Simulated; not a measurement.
SiCO4:
Space group I-4 (No. 82); a = 4.4274 Å, b = 4.4274 Å, c = 6.6007 Å, α = 90.00°, β = 90.00°, γ = 90.00°

| atom | site | symmetry | x | y | z |
|---|---|---|---|---|---|
| Si | 2a | -4.. | 0.0000 | 0.0000 | 0.0000 |
| C | 2c | -4.. | 0.0000 | 0.5000 | 0.2500 |
| O | 8g | 1 | 0.1411 | 0.2811 | 0.1317 |
(The calculation used a cell of 6 atoms; values per cell refer to that cell.)

Relaxed at zero pressure with PBE (plane waves, PAW).

**Question.** The volume is lowered by 3 % and shape and atoms relax at that volume. What pressure results, and how do the axes share the change?

**Answer.** 2.1 GPa; a -1.3 %, b -1.3 %, c -0.5 %; the energy rises by 2 meV/atom.

**Question.** The gap sampled on the k-mesh is 6.90 eV before. And after?

**Answer.** 7.03 eV.

**Question.** Give the new structure.

**Answer.** 
Space group I-4 (No. 82); a = b = 4.370 Å, c = 6.571 Å, α = β = γ = 90.00°

```json
[
 {"atom": "Si", "site": "2a", "symmetry": "-4..", "x": "0.0000", "y": "0.0000", "z": "0.0000"},
 {"atom": "C", "site": "2c", "symmetry": "-4..", "x": "0.0000", "y": "0.5000", "z": "0.2500"},
 {"atom": "O", "site": "8g", "symmetry": "1", "x": "0.1483", "y": "0.2819", "z": "0.1316"}
]
```

The phase is kept; no other phase was compared at this pressure.

The start of the workflow was typed in or built on a structure type; neither database checked (COD, Materials Project) lists it. Its standing as an ambient phase is unchecked. Symmetry was held in the PBE relaxation; whether a distortion lowers the energy is not shown. The volume moved by 18 % from the start of the relaxation.

Potentials: the earlier of the program's two PAW sets.
